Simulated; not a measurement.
Each is relaxed and computed with r²SCAN in a plane-wave PAW code. Which is the only metal?
A) TiNi4GeO8, F-43m (Pearson symbol cF56)
B) GeTePt, P2_13 (Ge on 4a, Te on 4a, Pt on 4a)
C) NiGePd, P4/nmm (Ni on 2a, Ge on 2c, Pd on 2c)
D) NiO, nearly rock salt

C, NiGePd, P4/nmm (Ni on 2a, Ge on 2c, Pd on 2c). NiGePd: metal; TiNi4GeO8: gap 2.07 eV (indirect); NiO: gap 2.37 eV (indirect); GeTePt: gap 0.37 eV (indirect). Spin orders computed, not proven ground states: TiNi4GeO8, F-43m (Pearson symbol cF56) ferromagnetic; NiO, nearly rock salt antiferromagnetic. Standing as an ambient phase not checked: NiGePd, P4/nmm (Ni on 2a, Ge on 2c, Pd on 2c); TiNi4GeO8, F-43m (Pearson symbol cF56); GeTePt, P2_13 (Ge on 4a, Te on 4a, Pt on 4a). Perhaps ordered models of mixed-site phases: TiNi4GeO8, F-43m (Pearson symbol cF56). All cells were relaxed under the symmetry of their starts (and spin orders); stability against distortions was not tested throughout. Rows with no word on spin ran without spin polarisation. No Hubbard U is applied. Scalar-relativistic: spin–orbit coupling is off unless named, which matters more the heavier the elements.

Potentials: the later of the program's two PAW sets.
